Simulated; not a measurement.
LuTlTe2 (R-3m) from a database of computed structures, relaxed with r2SCAN+rVV10, was run in a PAW code under altered settings. All numbers are computed, without spin polarisation but where a row says otherwise.

```
CELL_PARAMETERS angstrom
2.16920 1.25239 8.09018
-2.16920 1.25239 8.09018
0.00000 -2.50477 8.09018
ATOMIC_POSITIONS crystal
Lu 0.50000 0.50000 0.50000
Tl 0.00000 0.00000 0.00000
Te 0.76307 0.76307 0.76307
Te 0.23693 0.23693 0.23693
```

The base run's other keys:
```yaml
kpoints:
  mp_grid: { grid: [4, 4, 4] }
hamiltonian:
  xc: hse06
scf:
  occupations: { method: fixed }
  n_extra_bands: 5
```

It takes 20 iterations with 2577 plane waves at 420 eV and 13 k points, and leaves a mean stress of +1.34 GPa. The gap over this mesh is 1.009 eV. It ran on 4 threads of Arm Neoverse N1, with other jobs on the host.

Outcomes, with energy and stress as changes against the base:
```
                                     setting            outcome  ΔF (meV/atom)  Δ mean stress (GPa)  gap on the mesh (eV)  iterations  wall time
 PBE hybrid, exx coeff 0.2, omega 0.2078 1/Å          converged              –                 +0.1                 0.901          20       81 s
    PBE hybrid, exx coeff 0.1, omega 0.5 1/Å          converged              –                 +0.2                 0.570          15       70 s
PBE hybrid, exx coeff 0.35, omega 0.2078 1/Å          converged              –                 -0.1                 1.229          23       86 s
PBE hybrid, exx coeff -0.2, omega 0.2078 1/Å            refused              –                    –                     –           –     0.04 s
       scf.convergence.dr2_threshold: 0.0001  converged, warned            0.0                  0.0                 1.009          20       85 s
```
A dash marks a value that wasn't obtained or can't be compared. Stress is positive in compression. The base took 82 s.

- PBE hybrid, exx coeff 0.2, omega 0.2078 1/Å. That is 20 % exact exchange, screened with ω = 0.2078 1/Å, against HSE06's 25 % screened at 0.208 1/Å. The mean stress moves by +0.1 GPa and the gap on the mesh by -0.108 eV (to 0.901). Totals of different functionals aren't comparable.
- PBE hybrid, exx coeff 0.1, omega 0.5 1/Å. That is 10 % exact exchange, screened with ω = 0.5 1/Å, against HSE06's 25 % screened at 0.208 1/Å. The mean stress moves by +0.2 GPa and the gap on the mesh by -0.439 eV (to 0.570). Totals of different functionals aren't comparable.
- PBE hybrid, exx coeff 0.35, omega 0.2078 1/Å. That is 35 % exact exchange, screened with ω = 0.2078 1/Å, against HSE06's 25 % screened at 0.208 1/Å. The mean stress moves by -0.1 GPa and the gap on the mesh by +0.220 eV (to 1.229). Totals of different functionals aren't comparable.
- PBE hybrid, exx coeff -0.2, omega 0.2078 1/Å. The input is refused before any iteration. Error: invalid value for `hamiltonian.xc.exx.coeff`: must be finite and in (0, 1]; got -0.2
- scf.convergence.dr2_threshold: 0.0001. It converges in 20 iterations, as the base does. Even so loose a threshold leaves the results unchanged here, which can't be counted on. Warned: force scf threshold loose.

Within 1 meV an atom, 0.1 GPa and 0.005 eV of the base stay: scf.convergence.dr2_threshold: 0.0001.

Spin-orbit coupling is left out; in compounds of Pb, Bi, Tl or Hg it can lower a gap by up to about 1 eV, split its edges or invert the bands.
